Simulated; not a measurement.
An input:

Input:
```yaml
crystal:
  lattice:
    - [5.2943753303, 0.0, 0.0]
    - [-2.6471876651, 4.5850635332, 0.0]
    - [0.0, 0.0, 8.5492323211]
  atoms:
    - { symbol: Ba, position: [0.0, 0.0, 0.25] }
    - { symbol: Ba, position: [0.0, 0.0, 0.75] }
    - { symbol: Tl, position: [0.3333333333, 0.6666666667, 0.4542821621] }
    - { symbol: Tl, position: [0.6666666667, 0.3333333333, 0.5457178379] }
    - { symbol: Tl, position: [0.6666666667, 0.3333333333, 0.9542821621] }
    - { symbol: Tl, position: [0.3333333333, 0.6666666667, 0.0457178379] }
kpoints:
  mp_grid: { grid: [9, 9, 5] }
  band_path:
    path:
      - [[0.0, 0.0, 0.0], [0.5, 0.0, 0.0], [0.3333333333, 0.3333333333, 0.0], [0.0, 0.0, 0.0], [0.0, 0.0, 0.5], [0.5, 0.0, 0.5], [0.3333333333, 0.3333333333, 0.5], [0.0, 0.0, 0.5]]  # Γ-M-K-Γ-A-L-H-A
      - [[0.5, 0.0, 0.5], [0.5, 0.0, 0.0]]  # L-M
      - [[0.3333333333, 0.3333333333, 0.5], [0.3333333333, 0.3333333333, 0.0]]  # H-K
    npoints: 12
hamiltonian:
  xc: r2scan
  pseudopotentials: { kind: paw }
scf:
  n_extra_bands: 12
  convergence: { dr2_threshold: 0.0000000001 }
  occupations: { method: gaussian, width: 0.1 }
checkpoint: { write: metal.run }
output:
  forces: true
  stress: true
  eigenvalues: true
  cutoff_correction: 700 eV
  dos:
    e_range: [-15.0, 12.0]
    de: 0.05
    nscf_kmesh: { grid: [14, 14, 8] }
    projected: { site_lists: { cell: [Ba, Tl] } }
```

Problem. How many symmetry operations and irreducible k-points will the run report?

Solution. 24 operations, 36 of 405 k-points.

Problem. With a cutoff of 500 eV, how many plane waves at Γ?

Solution. 5299.

It took around 2.5 core-minutes (rough) on shared server cores.

Space group P6_3/mmc. The workflow started from a Materials Project entry (that database holds measured and hypothetical structures alike); the Crystallography Open Database copy checked does not list it. Whether it is the stable phase at ambient conditions was not checked. Symmetry was held in the r²SCAN relaxation; whether a distortion lowers the energy is not shown. Scalar-relativistic: spin–orbit coupling is off unless named, which matters more the heavier the elements.

Potentials: the later of the program's two PAW sets.

The program is a plane-wave DFT code.
